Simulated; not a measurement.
**Hf2Cu: stiffness from a series of strains**

```yaml
crystal:
  lattice:
    - [-1.58475, 1.58475, 5.56665]
    - [1.58475, -1.58475, 5.56665]
    - [1.58475, 1.58475, -5.56665]
  atoms:
    - { symbol: Hf, position: [0.34000, 0.34000, 0.00000] }
    - { symbol: Hf, position: [0.66000, 0.66000, 0.00000] }
    - { symbol: Cu, position: [0.00000, 0.00000, 0.00000] }
```

Atoms are numbered in the order listed.

Conventional cell: a = 3.170 Å, b = 3.170 Å, c = 11.133 Å, α = 90.00°, β = 90.00°, γ = 90.00°. Around Hf (atom 1) lie 4 Cu at 2.86 Å and 8 Hf at 3.01 to 3.17 Å. Cu (atom 3) is surrounded by 8 Hf at 2.86 Å and 4 Cu at 3.17 Å.

The cell comes from COD entry 1524980, which wasn't checked; take it as a given geometry.

Spin polarisation is left out, and whether a magnetic state lies lower isn't shown here.

No spin–orbit coupling, which matters for the heavy atoms here.

The calculation used an electronic-structure code, DFT, PBEsol, all-electron LAPW, scalar-relativistic.

Settings: a Γ-centred 16×16×16 k mesh, Fermi–Dirac smearing of 0.03 eV, basis error target 1 meV/atom, no spin polarisation.

The strain is applied along the Cartesian axes of the cell as listed (the other components stay zero). Fractional coordinates are held (clamped ions).

σ is the change of stress from the unstrained cell, whose pressure is -3.06 GPa (positive in compression); in σ tension is positive, so slopes are stress–strain coefficients at that pressure. In a metal the k mesh adds noise.

Only quantities that a quadratic follows smoothly over the whole series are listed; rougher ones are left out.

```csv
εzz,σzz (GPa),σxx (GPa)
-0.0200,-3.33,-1.96
-0.0100,-1.64,-0.95
0.0000,0.00,0.00
0.0200,3.11,1.73
```

Problem. Fit the series and read off the stiffness at zero strain.

Solution. Least-squares fits y = p0 + p1 x + p2 x² to the rows give σzz (GPa): p1 = 161, p2 = -270; σxx (GPa): p1 = 92.2, p2 = -290. So C33 = 161 GPa and C13 = 92 GPa, for these axes.

Problem. One run, at εzz = 0.0100, is withheld. Predict its row.

Solution. The fits give 1.58, 0.89; the run gave 1.58, 0.89.

Timing: 5 timed runs behind this (inputs of 3 atoms) took 2.7 to 7.2 min of wall time each (median 2.8 min), on one thread of Arm Neoverse V1 or Intel Xeon 6975P-C (Granite Rapids). Launch command: `dft run input.yaml --threads 1 --pin off --max-ram 4096MiB --backend cpu --events-out ev --progress --plain --runs-dir out`. The hosts were shared with other jobs. The program was a development build.
